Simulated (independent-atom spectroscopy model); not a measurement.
k-ratios are calculated against notional pure-element standards by Monte Carlo with 8000 tracks; absorption is included, secondary fluorescence is not, and H to Be give no line.

Task: At 15 keV and take-off angle 40° a compound of density 4.54 g/cm³ gives the k-ratios Cs Lα 0.445, Bi Mα 0.201, Se Lα 0.179. It holds only these elements. What is its simplest formula?

Result: The composition follows by iterating the matrix correction: Cs₃BiSe₃, with mass fractions Cs 47.2 %, Bi 24.7 %, Se 28.0 %. The matrix corrections, mass fraction over k-ratio, are Cs 1.06, Bi 1.23, Se 1.57; the escaping fractions of the generated X-rays are Cs 0.88, Bi 0.71, Se 0.45.

Run: 0.59 s of CPU time on 1 thread of Intel(R) Xeon(R) Processor @ 2.60GHz (shared host), peak memory 0.87 GiB. The time includes the standards where they had not yet been cached.
